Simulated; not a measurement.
## RaCu₃ in the BiF3-type structure

The computed numbers are results of PBE, scalar-relativistic (no spin polarisation) in a plane-wave PAW code at 600 eV, 8×8×8 k-mesh, Gaussian smearing of 0.05 eV. The datasets are the program's generated set soft_2.

```cif
data_structure
_symmetry_space_group_name_H-M 'Fm-3m'
_symmetry_Int_Tables_number 225
_cell_length_a 7.2270
_cell_length_b 7.2270
_cell_length_c 7.2270
_cell_angle_alpha 90.000
_cell_angle_beta 90.000
_cell_angle_gamma 90.000
_cell_volume 377.46
loop_
_atom_site_label
_atom_site_type_symbol
_atom_site_symmetry_multiplicity
_atom_site_Wyckoff_symbol
_atom_site_fract_x
_atom_site_fract_y
_atom_site_fract_z
_atom_site_occupancy
Ra1 Ra 4 a 0.00000 0.00000 0.00000 1
Cu1 Cu 4 b 0.50000 0.00000 0.00000 1
Cu2 Cu 8 c 0.25000 0.75000 0.75000 1
```

The start was a prototype's sites filled with these elements, not a measured cell.

Which orbitals carry the states at the Fermi level, and how many states are there?

Within 0.1 eV of it: Cu 4s 75 %, Cu 3d 22 % (shares among the projected shells, which hold 78 % of the states there; no valence p shell of Cu is among them). The density of states at the Fermi level is about 1.6 states/eV per cell, averaged over 0.3 eV.

Density of states (tetrahedra, averaged over 0.5 eV; states/eV per cell of 4 atoms; energy in eV from the Fermi level; projections on Löwdin-orthogonalised atomic orbitals, summed over sites):

```
    E  total  Cu 3d  Cu 4s  Ra 7s  Ra 6p  Ra 6s
-5.10    0.1    0.0    0.0    0.0    0.0    0.0
-4.60    0.3    0.0    0.1    0.1    0.0    0.0
-4.10    0.4    0.0    0.2    0.1    0.0    0.0
-3.60    0.7    0.0    0.4    0.2    0.1    0.0
-3.10    2.7    0.9    1.3    0.3    0.1    0.0
-2.60    7.0    5.5    1.2    0.1    0.1    0.0
-2.10   28.8   27.7    0.5    0.2    0.1    0.0
-1.60   23.2   22.5    0.3    0.1    0.1    0.0
-1.10    2.0    1.1    0.7    0.1    0.1    0.0
-0.60    3.2    1.0    1.8    0.0    0.1    0.0
-0.10    2.1    0.4    1.3    0.0    0.0    0.0
 0.40    1.1    0.1    0.5    0.1    0.0    0.0
 0.90    1.2    0.1    0.3    0.2    0.0    0.0
 1.40    3.2    0.1    0.2    0.2    0.0    0.0
 1.90    1.3    0.0    0.1    0.1    0.0    0.0
 2.40    2.1    0.1    0.4    0.2    0.0    0.0
 2.90    1.1    0.0    0.2    0.1    0.0    0.0
 3.40    2.0    0.0    0.3    0.1    0.0    0.0
 3.90    1.8    0.0    0.2    0.1    0.0    0.0
 4.40    2.2    0.0    0.2    0.2    0.0    0.0
 4.90    3.8    0.0    0.2    0.2    0.0    0.0
```

With 77 valence electrons in the calculation's cell and no magnetic order, the bands, two electrons each, can't all be full or empty: band theory demands a metal. (Only strong correlation, outside this picture, could make a Mott insulator of it.)

Spin–orbit coupling, which matters for such heavy elements, is left out.

The PBE single point behind this (4 atoms in its input) took 62 s on 2 threads (processor not recorded). The program was a development build.
